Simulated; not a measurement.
Relaxed LiCa$_{2}$CuN$_{2}$ (space group P4_2/mnm):

```
CELL_PARAMETERS angstrom
      5.17069     0.00000     0.00000
      0.00000     5.17069     0.00000
      0.00000     0.00000     6.44417
ATOMIC_POSITIONS crystal
  Li 0.50000 0.50000 0.50000
  Li 0.00000 0.00000 0.00000
  Ca 0.00000 0.50000 0.25000
  Ca 0.00000 0.50000 0.75000
  Ca 0.50000 0.00000 0.25000
  Ca 0.50000 0.00000 0.75000
  Cu 0.50000 0.50000 0.00000
  Cu 0.00000 0.00000 0.50000
  N  0.24807 0.75193 0.50000
  N  0.75193 0.24807 0.50000
  N  0.74807 0.74807 0.00000
  N  0.25193 0.25193 0.00000
```

A phonon eigenvector at Γ is frozen into this cell: atom i moves by Q times the vector below, so Q is the largest atomic displacement, in Å. The cell is held. It is one choice among 2 degenerate patterns.

| atom | x | y | z |
|---|---|---|---|
| Li1 | 0.748 | 0.663 | 0.000 |
| Li2 | 0.748 | -0.663 | 0.000 |
| Ca3 | 0.048 | 0.109 | 0.000 |
| Ca4 | 0.048 | 0.109 | 0.000 |
| Ca5 | 0.048 | -0.109 | 0.000 |
| Ca6 | 0.048 | -0.109 | 0.000 |
| Cu7 | 0.022 | -0.070 | 0.000 |
| Cu8 | 0.022 | 0.070 | 0.000 |
| N9 | -0.374 | -0.415 | 0.000 |
| N10 | -0.374 | -0.415 | 0.000 |
| N11 | -0.374 | 0.415 | 0.000 |
| N12 | -0.374 | 0.415 | 0.000 |

The numbers are results of LDA (plane waves to 420 eV, PAW, scalar-relativistic), not measurements. k mesh 5×5×4 (Γ-centred), Fermi-Dirac smearing 0.05 eV. Energies are smeared free energies. LiCa2CuN2 is run without spin polarisation. LiCa2CuN2 was relaxed with its symmetry unable to fall. This structure of LiCa2CuN2 comes from the Materials Project and wasn't matched to a measured cell, so whether it has been observed is unchecked. ΔE is measured from the undisplaced structure.

| Q (Å) | ΔE (meV/cell) |
|---|---|
| -0.2800 | withheld |
| -0.2333 | 499 |
| -0.1867 | 319 |
| -0.1400 | 179 |
| -0.0933 | 80 |
| -0.0467 | 20 |
| 0.0000 | 0 |
| 0.0467 | 20 |
| 0.0933 | 80 |
| 0.1400 | 179 |
| 0.1867 | 319 |
| 0.2333 | 499 |
| 0.2800 | withheld |

Problem. Fit an even polynomial form (powers 2, 4) to the given rows and predict ΔE at Q = 0.2800.

Solution. Least squares on the 11 given rows: ΔE = (9130)·Q² + (675.5)·Q⁴, in meV/cell with Q in Å; root-mean-square residual 0.2 meV/cell. At 0.2800 the fit gives 720 meV/cell; the calculation gives 720 meV/cell, the same to the digits shown. The quadratic term alone would give 716 meV/cell.

(For displaced atoms, the force is minus the slope of the energy, and its curvature is a force constant, which sets phonon frequencies.)
